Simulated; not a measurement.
Input and command of a calculation (plane waves; scalar-relativistic PAW potentials unless the input names others):

```yaml
crystal:
  lattice:
    - [1.4647747085, 0.8456880723, 11.7553764643]
    - [-1.4647747085, 0.8456880723, 11.7553764643]
    - [0.0, -1.6913761445, 11.7553764643]
  atoms:
    - { symbol: Ta, position: [0.0, 0.0, 0.0] }
    - { symbol: Ta, position: [0.2027698319, 0.2027698319, 0.2027698319] }
    - { symbol: Ta, position: [0.7972301681, 0.7972301681, 0.7972301681] }
    - { symbol: Ga, position: [0.3978573717, 0.3978573717, 0.3978573717] }
    - { symbol: Ga, position: [0.6021426283, 0.6021426283, 0.6021426283] }
kpoints:
  mp_grid: { grid: [12, 12, 12] }
hamiltonian:
  xc: r2scan
scf:
  occupations: { method: gaussian, width: 0.1 }
output:
  forces: true
  eigenvalues: true
  stress: true
```

```bash
dft run input.yaml --threads 1 --pin off --max-ram 2560MiB --backend cpu --events-out ev --progress --plain --runs-dir out
```

Abridged log:
```
Basis set: ecut = 500 eV, 2233 PW (Γ), FFT grids on a1−a3, a2−a3, a3, exchange–correlation on 96×96×360 points (64 copies of the dense FFT grid, shifted against one another)
Bands: 39, of which v1, the nominal top of the filled ones, is band 33 counted from 1 (32 counted from 0)
Symmetry: 12 space group operations
k-points: 189 of 1728
SCF iter   1: F=—  HF=-37413.458749 eV  |F-HF|=—  |Δ(HF+E_count)|=         —  Δρ=1.05e-2  dr2=1.08e-1  dr2_τ=5.25e-2  ethr=1.77e-3  ⟨swp⟩=5.7  Hψ=29402  notcnv=0
SCF iter   2: F=—  HF=-37413.509582 eV  |F-HF|=—  |Δ(HF+E_count)|=   5.08e-2  Δρ=5.28e-3  dr2=2.24e-2  dr2_τ=1.64e-3  ethr=1.67e-4  ⟨swp⟩=2.0  Hψ=13516  notcnv=0  defer=238
SCF iter   3: F=—  HF=-37413.511289 eV  |F-HF|=—  |Δ(HF+E_count)|=   1.71e-3  Δρ=3.21e-3  dr2=9.93e-3  dr2_τ=2.68e-4  ethr=3.45e-5  ⟨swp⟩=2.2  Hψ=10914  notcnv=0  defer=238
SCF iter   4: F=—  HF=-37413.511734 eV  |F-HF|=—  |Δ(HF+E_count)|=   4.45e-4  Δρ=5.84e-4  dr2=2.89e-4  dr2_τ=2.40e-5  ethr=1.53e-5  ⟨swp⟩=2.5  Hψ=11268  notcnv=0  defer=238
SCF iter   5: F=—  HF=-37413.511781 eV  |F-HF|=—  |Δ(HF+E_count)|=   4.61e-5  Δρ=2.10e-4  dr2=8.12e-5  dr2_τ=2.47e-6  ethr=4.45e-7  ⟨swp⟩=2.0  Hψ=10914  notcnv=0  defer=238
SCF iter   6: F=—  HF=-37413.511788 eV  |F-HF|=—  |Δ(HF+E_count)|=   7.57e-6  Δρ=4.65e-5  dr2=9.40e-6  dr2_τ=1.63e-7  ethr=1.25e-7  ⟨swp⟩=2.0  Hψ=10824  notcnv=0  defer=247
SCF iter   7: F=—  HF=-37413.511789 eV  |F-HF|=—  |Δ(HF+E_count)|=   8.72e-7  Δρ=1.58e-5  dr2=7.33e-7  dr2_τ=1.35e-8  ethr=1.45e-8  ⟨swp⟩=1.0  Hψ=7089  notcnv=0  defer=249
SCF iter   8: F=-37413.511789 eV  HF=-37413.511789 eV  |F-HF|=1.83e-9  |Δ(HF+E_count)|=   5.43e-8  Δρ=3.98e-6  dr2=1.38e-8  dr2_τ=2.13e-10  ethr=1.54e-10  ⟨swp⟩=8.3  Hψ=31649  notcnv=0
SCF 1 converged in 8 iterations: F = -37413.511789 eV  dr2 = 1.38e-8
SCF converged after 8 iterations
Free energy (F): -37413.511789 eV
Harris-Foulkes:  -37413.511789 eV  (|F-HF|=1.83e-9)
Internal energy: -37413.492492 eV  (E = F + TS)
E sigma→0 (E₀):  -37413.502140 eV
Entropy (-TS):   -0.019297 eV (-3.859 meV/atom)
Fermi energy:    16.043780 eV
--- Forces (eV/Å), atoms counted from 1 ---
  atom   1  Ta     0.00000000     0.00000000     0.00000000
  atom   2  Ta     0.00000000     0.00000000     0.06244183
  atom   3  Ta     0.00000000     0.00000000    -0.06244183
  atom   4  Ga     0.00000000     0.00000000     0.00261114
  atom   5  Ga     0.00000000     0.00000000    -0.00261114
--- Stress (GPa, compression-positive) ---
       -3.129770       0.000000       0.000000
        0.000000      -3.129770       0.000000
        0.000000       0.000000      -3.002789
  P = ⅓ Tr σ = -3.0874 GPa (-30.874 kbar)
```

Apart from outputs, empty bands and the relaxation, which only the reference makes, the input differs from a reference run on usual settings in hamiltonian.xc: "pbe" → "r2scan"; basis.ecutwfc: 420 → not typed. The reference, at the same geometry, ended its own course with pressure 0.01 GPa, largest force 0.001 eV/Å, no gap on the mesh. This run converged in 8 SCF iterations with a total energy on another zero, pressure -3.09 GPa, largest force 0.062 eV/Å, no gap on the mesh.

Time: 2.3 min on 1 thread of Arm Neoverse N1 (shared host), peak memory 0.98 GiB.